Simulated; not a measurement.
Is this CaCoCl2 stable against decomposition?

Level of theory: DFT PBE, scalar-relativistic, plane waves, PAW. Settings: cutoff 420 eV, Γ-centred meshes spaced at most about 0.3 Å⁻¹, and about 0.25 Å⁻¹ or finer for metals (2π included), Gaussian smearing. Spin is collinear in cells that carry moments; the others ran without spin or lost their moments.

Energies over the elements count from the elements' standard structures at the same level (Cl₂ as a molecule), with no fitted energy shifts.

These are static total energies at zero pressure. In such compounds of Co a zero gap at this level may well be an artefact, since no Hubbard U is applied. Another magnetic order may lie lower.

The competitors are the elements and 3 reference phases of this chemical system (from databases or known types: CaCl, CaCl2, CoCl2), relaxed at the same level; other known phases may be missing.

The candidate was reached from: Ca between sheets of the MgCl2 type, stage 1.

```yaml
crystal:
  lattice:
    - [3.82067, 0.00000, 0.00000]
    - [-1.91033, 3.30879, 0.00000]
    - [0.00000, 0.00000, 7.19687]
  atoms:
    - { symbol: Ca, position: [0.33333, 0.66667, 0.72881] }
    - { symbol: Co, position: [0.00000, 0.00000, 0.22394] }
    - { symbol: Cl, position: [0.66667, 0.33333, 0.99774] }
    - { symbol: Cl, position: [0.33333, 0.66667, 0.35235] }
```

The lowest competing mixture at this composition:

```csv
phase,space group,source,share of atoms,ΔE_f (eV/atom)
Co,-,element,0.2500,-0.0005
CaCl2,P4_2/mnm (No. 136),Materials Project,0.7500,-2.449
```

The lowest database cell of Co (-0.0005) lies slightly below the reference, hence the non-zero entry.

Question: What are the hull's energy here, the candidate's formation energy and its margin?

Answer: The hull lies at -1.837 eV/atom, the weighted sum of the last column. The candidate has -0.673 eV/atom, which is 1.16 eV/atom above it. The candidate matches no cell in the subsets of the Crystallography Open Database and the Materials Project at hand. The margin is far too high for a likely synthesis. It carries parallel moments up to 1.8 μB, small opposite ones on other atoms.
